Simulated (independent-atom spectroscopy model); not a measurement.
# X-ray reflectivity of InSb / W / Co / BaTiO₃ / GaN

Calculated: specular X-ray reflectivity by Parratt recursion with Névot-Croce roughness and Henke factors; no beam divergence or background; θ is the grazing angle of incidence, not 2θ. Photon energy 8047.8 eV; layers from the top.

```csv
layer,density (g/cm³),thickness (nm),roughness of its top (nm)
InSb,5.16,7.8,0.41
W,18.6,30.1,0.8
Co,8.86,3.22,0.91
BaTiO₃,5.35,11.1,0.79
GaN,6.15,substrate,0.52
```

(θ (°), log₁₀ R): (0.070, -0.02), (0.090, -0.03), (0.110, -0.03), (0.130, -0.04), (0.150, -0.05), (0.170, -0.05), (0.190, -0.06), (0.210, -0.07), (0.230, -0.08), (0.250, -0.09), (0.270, -0.10), (0.290, -0.12), (0.310, -0.14), (0.330, -0.16), (0.350, -0.18), (0.370, -0.21), (0.390, -0.25), (0.410, -0.29), (0.430, -0.34), (0.450, -0.38), (0.470, -0.41), (0.490, -0.42), (0.510, -0.43), (0.530, -0.48), (0.550, -0.62), (0.570, -0.76), (0.590, -0.87), (0.610, -1.10), (0.630, -1.13), (0.650, -1.16), (0.670, -1.35), (0.690, -1.57), (0.710, -1.62), (0.730, -1.62), (0.750, -1.74), (0.770, -2.03), (0.790, -2.36), (0.810, -2.39), (0.830, -2.36), (0.850, -2.49), (0.870, -2.81), (0.890, -3.26), (0.910, -3.64), (0.930, -3.53), (0.950, -3.21), (0.970, -2.94), (0.990, -2.78), (1.010, -2.77), (1.030, -2.93), (1.050, -3.14)

The reflectivity stays below one half from 0.43° on. Away from its ends the grid shows 2 minima deeper than 0.02 in log₁₀ R, and log₁₀ R is -3.1 at 1.05°.
